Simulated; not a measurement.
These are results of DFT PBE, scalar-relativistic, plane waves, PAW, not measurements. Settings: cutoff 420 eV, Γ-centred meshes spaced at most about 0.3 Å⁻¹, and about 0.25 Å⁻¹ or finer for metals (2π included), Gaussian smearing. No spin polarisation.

The zero of energy is the elements' standard structures at the same level (H₂ as a molecule); no fitted shifts are applied.

All energies are static (0 K, no zero-point motion). Spin–orbit coupling, which can matter for Hf, is left out. With hydrogen, zero-point motion can shift formation energies by some tens of meV/atom.

The competitors are the elements and 2 reference phases of this chemical system (from databases or known types: HfH2, HfH3), relaxed at the same level; other known phases may be missing.

**Question.** Suggest a crystal containing Hf and H that lies within 0.1 eV/atom of the hull of database phases or under it, and is metallic.

**Answer.** HfH₃, space group Cmcm (No. 63), at -0.314 eV/atom against the elements, with no gap on its mesh. Hf is surrounded by 9 H at 1.89–2.15 Å; H on its first site is surrounded by 2 H at 1.97 Å, 3 Hf at 2.00–2.12 Å, 2 H at 2.13 Å and 5 H at 2.29–2.40 Å; H on its second site has 4 Hf at 2.06–2.15 Å, 1 H at 2.15 Å and 5 H at 2.29–2.39 Å; H on its third site has 2 Hf at 1.89 Å and 9 H at 2.13–2.40 Å.

```yaml
crystal:
  lattice:
    - [1.69786, -5.72639, 0.00000]
    - [1.69786, 5.72639, 0.00000]
    - [0.00000, 0.00000, 3.36048]
  atoms:
    - { symbol: Hf, position: [0.63993, 0.36007, 0.25000] }
    - { symbol: Hf, position: [0.36007, 0.63993, 0.75000] }
    - { symbol: H, position: [0.45520, 0.54480, 0.25000] }
    - { symbol: H, position: [0.74470, 0.25529, 0.75000] }
    - { symbol: H, position: [0.54480, 0.45520, 0.75000] }
    - { symbol: H, position: [0.25529, 0.74470, 0.25000] }
    - { symbol: H, position: [0.06722, 0.93278, 0.25000] }
    - { symbol: H, position: [0.93278, 0.06722, 0.75000] }
```

The lowest competing mixture:

| phase | space group | source | share of atoms | ΔE_f (eV/atom) |
| --- | --- | --- | --- | --- |
| H₂ gas | - | element | 0.2500 | 0.000 |
| HfH2 | I4/mmm (No. 139) | COD | 0.7500 | -0.473 |

The candidate lies 41 meV/atom above it. The candidate matches no cell in the subsets of the Crystallography Open Database and the Materials Project at hand. At finite temperature the entropy of the gas favours decomposition further. Checks: no imaginary mode on a 2×2×2 q mesh. Other answers may fit too; this one was computed.
